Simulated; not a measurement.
## Computed scan of one atom of the cell: TiSi2 (C54 type, space group Fddd)

Starting cell, TiSi$_{2}$ (C54 type, space group Fddd):

```yaml
crystal:
  lattice:
    - [0.00000, 4.09011, 4.24993]
    - [2.38008, 0.00000, 4.24993]
    - [2.38008, 4.09011, 0.00000]
  atoms:
    - { symbol: Si, position: [0.66372, 0.33628, 0.66372] }
    - { symbol: Si, position: [0.33628, 0.66372, 0.33628] }
    - { symbol: Si, position: [0.58628, 0.91372, 0.58628] }
    - { symbol: Si, position: [0.91372, 0.58628, 0.91372] }
    - { symbol: Ti, position: [0.00000, 0.00000, 0.00000] }
    - { symbol: Ti, position: [0.25000, 0.25000, 0.25000] }
```

In each cell atom 6 (Ti, nearest neighbour Si at 2.536 Å; its periodic images, 4.7 Å or more away, move with it) moves by s·(1.000, 0.000, 0.000) (along Cartesian x), the rest being held.

All values below come from PBEsol (plane waves to 420 eV, PAW, scalar-relativistic). k mesh 10×10×10 (Γ-centred), Fermi-Dirac smearing 0.05 eV. The energy includes the smearing's −TS. Compression counts positive. With partly filled bands, energies and forces of such displacements shift with the k mesh and the smearing. F∥ is the force on the atom along that direction. TiSi2 is run without spin polarisation. TiSi2 was relaxed with its symmetry unable to fall. ΔE is measured from the undisplaced structure.

```
s (Å)   ΔE (eV/cell)  P (GPa)  F∥ (eV/Å)
------  ------------  -------  ---------
-0.250         0.424      2.2      3.431
-0.200         0.270      1.4      2.721
-0.150         0.151      0.8      2.027
-0.100         0.067      0.4      1.346
-0.050         0.017      0.1      0.671
0.000          0.000      0.0      0.000
0.050          0.017      0.1     -0.671
0.100          0.067      0.4     -1.346
0.150          0.151      0.8     -2.027
0.200          0.270      1.4     -2.721
0.250          0.424      2.2     -3.431
```

Read from the data:

- Energy at s = 0.250 Å: 424 meV/cell
- Force along the line at s = -0.250 Å: 3.43 eV/Å
- Symmetry of the curve: even: the same for both signs
- Shape of the curve: a single well with its minimum at or next to zero displacement
- Force constant k = d²E/ds² at s = 0 (finite differences): 13.4 eV/Å²
- Harmonic estimate at the end of the scan: ½ks² = 419 meV/cell against the computed 424 meV/cell, so the well is close to harmonic there

(A displaced cell: forces are minus the slopes of the energy, force constants its curvatures, and phonons follow from these.)
